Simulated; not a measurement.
Input file for the program:

Input:
```yaml
crystal:
  lattice:
    - [2.9838360429, 0.0, 0.0]
    - [-1.4919180215, 2.61017961, 0.0]
    - [0.0, 0.0, 35.0]
  periodic: [true, true, false]
  atoms:
    - { symbol: O, position: [0.3333333333, 0.6666666667, 0.4371779769] }
    - { symbol: Ti, position: [0.6666666667, 0.3333333333, 0.4627402377] }
    - { symbol: C, position: [0.0, 0.0, 0.5] }
    - { symbol: Ti, position: [0.3333333333, 0.6666666667, 0.5372597623] }
    - { symbol: O, position: [0.6666666667, 0.3333333333, 0.5628220231] }
kpoints:
  mp_grid: { grid: [18, 18, 1] }
hamiltonian:
  xc: r2scan
  dispersion: d4
  pseudopotentials: { kind: paw }
scf:
  occupations: { method: gaussian, width: 0.005 }
relax:
  f_tol: 0.005
  max_steps: 150
output:
  eigenvalues: true
  stress: true
  write_potential: true
  volumetric_format: []
```

Output (shortened):

```
WARN output.stress: scf.convergence.dr2_threshold = 2.5e-8 eV (the default of a walk held to its f_tol) is looser than the 5e-10 eV advised for a printed …
Pseudopotential: O, paw, valence charge 6
Pseudopotential: Ti, paw, valence charge 12
Pseudopotential: C, paw, valence charge 4
Functional definition: r2SCAN
Crystal: 5 atoms, lattice volume = 272.592 Å³
Basis set: ecut = 500 eV, 7059 PW (Γ), exchange–correlation on 96×96×1024 points (64 copies of the dense FFT grid, shifted against one another)
Bands: 25, of which v1, the nominal top of the filled ones, is band 20 counted from 1 (19 counted from 0)
Symmetry: 4 space group operations
Space group: C2/m (ITA 12), of the structure as read, at distance tolerance 6.5e-5 Å
k-points: 91 of 324
SCF 1 converged in 8 iterations: F = -6403.918744 eV  dr2 = 3.12e-7
relax step   1: F+E_penalty+E_count = -6403.91874425 eV  Δ(F+E_penalty+E_count) = +0.000e0 eV  max|allowed force component| = 1.286e-1 eV/Å  Δτ_max = 0.0000 Å  (8 SCF iters, dr2 threshold 6.25e-7 eV, accepted)
Crystal: 5 atoms, lattice volume = 272.592 Å³
SCF 2 converged in 6 iterations: F = -6403.919820 eV  dr2 = 1.51e-7
relax step   2: F+E_penalty+E_count = -6403.91982012 eV  Δ(F+E_penalty+E_count) = -1.076e-3 eV  max|allowed force component| = 5.924e-2 eV/Å  Δτ_max = 0.0095 Å  (6 SCF iters, dr2 threshold 1.03e-6 eV, accepted)
Crystal: 5 atoms, lattice volume = 272.592 Å³
SCF 3 converged in 5 iterations: F = -6403.920053 eV  dr2 = 2.97e-8
relax step   3: F+E_penalty+E_count = -6403.92005298 eV  Δ(F+E_penalty+E_count) = -2.329e-4 eV  max|allowed force component| = 4.177e-2 eV/Å  Δτ_max = 0.0016 Å  (5 SCF iters, dr2 threshold 2.19e-7 eV, accepted)
Crystal: 5 atoms, lattice volume = 272.592 Å³
SCF 4 converged in 4 iterations: F = -6403.920199 eV  dr2 = 2.99e-7
relax step   4: F+E_penalty+E_count = -6403.92019881 eV  Δ(F+E_penalty+E_count) = -1.458e-4 eV  max|allowed force component| = 2.505e-2 eV/Å  Δτ_max = 0.0019 Å  (4 SCF iters, dr2 threshold 3.70e-7 eV, accepted)
Crystal: 5 atoms, lattice volume = 272.592 Å³
SCF 5 converged in 5 iterations: F = -6403.920344 eV  dr2 = 3.27e-8
relax step   5: F+E_penalty+E_count = -6403.92034352 eV  Δ(F+E_penalty+E_count) = -1.447e-4 eV  max|allowed force component| = 1.010e-3 eV/Å  Δτ_max = 0.0065 Å  (5 SCF iters, dr2 threshold 2.26e-7 eV, accepted)
Crystal: 5 atoms, lattice volume = 272.592 Å³
SCF 6 converged in 2 iterations: F = -6403.920344 eV  dr2 = 1.65e-8
relax step   6: F+E_penalty+E_count = -6403.92034353 eV  Δ(F+E_penalty+E_count) = -5.082e-9 eV  max|allowed force component| = 1.050e-3 eV/Å  Δτ_max = 0.0000 Å  (2 SCF iters, accepted)
Crystal: 5 atoms, lattice volume = 272.592 Å³
SCF 7 converged in 2 iterations: F = -6403.920344 eV  dr2 = 1.02e-8
WARN: The output density's exchange-correlation potential varies sharply where the density is thin …
SCF converged after 2 iterations
Stability not checked: this state was not tested for a lower state beside it, because too few of the mixer's solves of this state at the end of the SCF gave a …
Free energy (F): -6403.920344 eV
Harris-Foulkes:  -6403.920344 eV  (|F-HF|=2.27e-9)
Internal energy: -6403.920344 eV  (E = F + TS)
E sigma→0 (E₀):  -6403.920344 eV
Fermi energy:    -5.708112 eV
--- Per-component energies (eV) ---
  E_band       = -1078.624549
  E_kinetic    = 990.242753
  E_local      = -129902.143330  (includes V_loc(G=0)·N_el)
  E_nonlocal   = 127.372287
  E_hartree    = 64326.081559
  E_xc         = -383.992662
  E_vxc        = -548.207386  (∫ρ·V_xc dr)
  E_paw        = -2529.943884  (= ΣΔE_a)
  E_vpaw       = -433.800761  (= ΣTr[D̂ρ^β])
  E_aug_tail   = 0.002418  (compensation charges beyond the density's cutoff)
  E_vtau       = 35.753750  (kinetic-family band-sum trace: ∫τ·v_τ [+ j·A + Jᵃ·Aᵃ] dr)
  E_ewald      = 60969.359786
  E_disp       = -0.303702  (pairwise vdW)
  E_core_change = -0.595570  (= ΣΔE_core)
  E_smearing   =  0.000000  (= −TS)
  E_closure    = 0.000000  (closes the sum)
  Σ components = -6403.920344   (vs F -6403.920344, Δ=0.00e0)
--- Forces (eV/Å), atoms counted from 1 ---
  atom   1  O      0.00000000     0.00086899     0.00054235
  atom   2  Ti     0.00000000     0.00049748     0.00101799
  atom   3  C      0.00000000     0.00000000     0.00000000
  atom   4  Ti     0.00000000    -0.00049748    -0.00101799
  atom   5  O      0.00000000    -0.00086899    -0.00054235
  max |Σ_I F_I| component: 1.08e-19 eV/Å
--- 2D stress c σ (N/m, compression-positive) ---
        3.004734       0.000000       0.000000
        0.000000       0.907416       0.000000
        0.000000       0.000000       0.000000
  P = ½ c Tr σ = 1.9561 N/m
--- Band table (eV; the first three rows and the last of 91) ---
  k-point 0: bands = ["-66.0256", "-65.9978", "-41.3406", "-41.1315", "-40.9976", "-40.9868", "-40.9811", "-40.9727", "-26.1649", "-26.0821", "-17.8229", "-12.1908", "-11.4019", "-11.3360", "-11.0483", "-10.9824", "-10.7963", "-7.1930", "-5.9626", "-5.9298", …
  k-point 1: bands = ["-66.0234", "-65.9960", "-41.3356", "-41.1334", "-41.0112", "-40.9976", "-40.9908", "-40.9750", "-26.1451", "-26.0665", "-17.8069", "-12.1536", "-11.4504", "-11.3105", "-11.1171", "-10.9661", "-10.7086", "-7.1356", "-6.3682", "-6.1739", …
  k-point 2: bands = ["-66.0171", "-65.9909", "-41.3212", "-41.1448", "-41.0511", "-41.0381", "-41.0021", "-40.9821", "-26.0895", "-26.0223", "-17.7560", "-12.0560", "-11.5307", "-11.2788", "-11.2384", "-10.9209", "-10.5121", "-7.1514", "-7.0133", "-6.5830", …
  k-point 90: bands = ["-65.9475", "-65.9380", "-41.4601", "-41.4454", "-41.2135", "-41.1775", "-41.1469", "-41.0590", "-25.6345", "-25.6332", "-16.5949", "-11.8603", "-11.7780", "-11.1936", "-10.8889", "-10.5763", "-10.3824", "-9.0968", "-8.8614", "-8.5303", …
--- Relaxed structure (6 steps of the walk, 6 accepted, 0 SCFs on fresh bases) ---
  F+E_penalty+E_count = -6403.92034353 eV   max|allowed force component| = 1.050e-3 eV/Å
  cell:  # Å, volume = 272.5922 Å³
    - [2.9838360429, 2.8578832176443303e-11, 0.0]
    - [-1.491918021475, 2.6101796099857104, 0.0]
    - [0.0, 0.0, 35.0]
  atoms:
    - { symbol: O, position: [0.3333188519531018, 0.6666377039062037, 0.43692081810463534] }
    - { symbol: Ti, position: [0.6648432341334313, 0.32968646826686204, 0.4626865438878811] }
    - { symbol: C, position: [0.0, 0.0, 0.5] }
    - { symbol: Ti, position: [0.3351567658665689, 0.6703135317331379, 0.5373134561121189] }
    - { symbol: O, position: [0.6666811480468983, 0.33336229609379636, 0.5630791818953647] }
```

Cost: about 7 core-minutes (a rough figure) on shared cores.

This run is a variant of the relaxed cell: strain -1 % along x, +0 % along y, atoms relaxed.

The layer was typed in or built on a layer type; whether it exists free-standing was not checked. The strained cell keeps its size and symmetry.

Potentials: the later of the program's two PAW sets.

The program is a plane-wave DFT code.
